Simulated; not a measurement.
Gd (9R (Sm type), R-3m) at seven volumes, plane-wave PAW PBEsol, shape and atoms relaxed at each. One row is withheld.

```csv
V (Å³/atom),P (GPa)
27.999,3.87
28.922,2.40
29.845,1.11
30.768,0.00
31.691,-0.97
32.614,?
33.537,-2.50
```

### Question
Fit the shown pressures and predict the withheld one.

### Answer
P = (3/2)B₀(x^(7/2) − x^(5/2))[1 + (3/4)(B′ − 4)(x − 1)] with x = (V₀/V)^(2/3). Least squares on the six rows gives V₀ = 30.768 Å³/atom, B₀ = 34.3 GPa, B′ = 3.84. At V = 32.614, x = 0.9619 and P = -1.79 GPa. The run itself gave -1.80 GPa.

The workflow started from a Materials Project entry (that database holds measured and hypothetical structures alike); the Crystallography Open Database copy checked does not list it. It is not the phase usual at ambient conditions (space group No. 194). The cell was relaxed with PBEsol under the symmetry of its start; whether a distortion lowers the energy is not shown. The final state is ferromagnetic, not a proven ground state. The 4f shell is in the valence, and the state reached may lie above the lowest one. The program gave a warning on the electronic state, which may not be the lowest. No Hubbard U is applied. Scalar-relativistic: spin–orbit coupling is off unless named, which matters more the heavier the elements.

Potentials: the later of the program's two PAW sets.
